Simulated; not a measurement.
Cs (fcc (Cu type)), relaxed with PBEsol (plane waves, PAW): a = 7.5693 Å, b = 7.5693 Å, c = 7.5693 Å, α = 90.00°, β = 90.00°, γ = 90.00°.

```
Property              Result
--------------------  ------
B₀ by P(V) fit (GPa)     2.1
```

The same phase is relaxed and computed with r²SCAN in the same code. What are the cell and these values now?

a = b = c = 7.9123 Å, α = β = γ = 90.00°.

* **B₀ by P(V) fit (GPa)**: 1.8

Not the usual ambient phase: Cs, fcc (Cu type). All cells were relaxed under the symmetry of their starts (and spin orders); stability against distortions was not tested throughout. Scalar-relativistic: spin–orbit coupling is off unless named, which matters more the heavier the elements.

Potentials: the earlier of the program's two PAW sets. The files were generated under PBE; for other functionals the program regenerates the frozen cores, and for LDA and PBEsol the local potential too.

The program is a plane-wave DFT code.
